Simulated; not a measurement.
B:
```
B
1.0
    4.14421     0.00000     0.00000
    0.00000     4.14421     0.00000
    0.00000     0.00000     4.14421
B
6
Direct
  0.19533   0.50000   0.50000
  0.80467   0.50000   0.50000
  0.50000   0.19533   0.50000
  0.50000   0.80467   0.50000
  0.50000   0.50000   0.19533
  0.50000   0.50000   0.80467
```

Relaxed with PBEsol. Special points in fractions of this cell's reciprocal vectors: Γ (0.000, 0.000, 0.000); X (0.000, 0.500, 0.000); M (0.500, 0.500, 0.000); R (0.500, 0.500, 0.500).

Problem. List the band energies nearest the Fermi level at these points for PBEsol in a plane-wave PAW code.

Solution. In eV from the Fermi level; about four levels below and three above (degenerate sets whole), none deeper than 8.9 eV; points with the same levels are listed once.

| k | below | above |
|---|---|---|
| Γ | -5.03 -5.03 -5.03 -4.94 -3.54 -3.54 | 1.74 1.74 1.74 |
| X | -3.37 -0.57 -0.57 -0.43 | 1.83 3.51 6.37 6.37 |
| M | -0.45 -0.45 -0.20 -0.20 | 5.23 5.23 9.28 |
| R | -6.65 -6.65 -6.65 -2.44 -2.44 -2.44 | 0.15 0.15 0.15 |

Space group Pm-3m. The start of the workflow was typed in or built on a structure type; neither database checked (COD, Materials Project) lists it. It is not the phase usual at ambient conditions (space group No. 166). The PBEsol relaxation kept the symmetry of its start; whether a distortion lowers the energy is not shown.

Potentials: the earlier of the program's two PAW sets. The files were generated under PBE; for other functionals the program regenerates the frozen cores, and for LDA and PBEsol the local potential too.
